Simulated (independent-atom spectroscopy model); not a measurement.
# X-ray reflectivity of Si₃N₄ / InSb / GaN

Simulated: specular X-ray reflectivity by Parratt recursion with Névot-Croce roughness and Henke factors; no beam divergence or background; θ is the grazing angle of incidence, not 2θ. Photon energy 8047.8 eV; layers from the top.

```
layer  density (g/cm³)  thickness (nm)  roughness of its top (nm)
Si₃N₄             3.05            7.85                       0.33
 InSb             5.28            10.7                       0.91
  GaN             6.15       substrate                       0.43
```

```tsv
θ (°)	log₁₀ R
0.1	-0.01
0.15	-0.01
0.2	-0.02
0.25	-0.06
0.3	-0.22
0.35	-1.46
0.4	-2.10
0.45	-2.82
0.5	-2.04
0.55	-2.06
0.6	-2.39
0.65	-2.73
0.7	-2.73
0.75	-2.76
0.8	-3.07
0.85	-3.79
0.9	-3.93
0.95	-3.52
1	-3.53
1.05	-3.81
1.1	-3.96
1.15	-3.75
1.2	-3.69
1.25	-3.87
1.3	-4.29
1.35	-4.53
1.4	-4.31
1.45	-4.28
1.5	-4.53
1.55	-4.87
1.6	-4.68
1.65	-4.50
1.7	-4.56
1.75	-4.85
1.8	-5.11
1.85	-4.95
1.9	-4.86
1.95	-5.00
2	-5.33
2.05	-5.42
2.1	-5.21
2.15	-5.17
2.2	-5.35
2.25	-5.64
2.3	-5.62
2.35	-5.46
2.4	-5.49
2.45	-5.72
2.5	-5.96
2.55	-5.86
2.6	-5.75
2.65	-5.83
2.7	-6.07
2.75	-6.21
2.8	-6.09
2.85	-6.03
2.9	-6.16
2.95	-6.40
3	-6.46
3.05	-6.34
```

The reflectivity stays below one half from 0.35° on. Away from its ends the grid shows 11 minima deeper than 0.02 in log₁₀ R, and log₁₀ R is -6.3 at 3.05°.
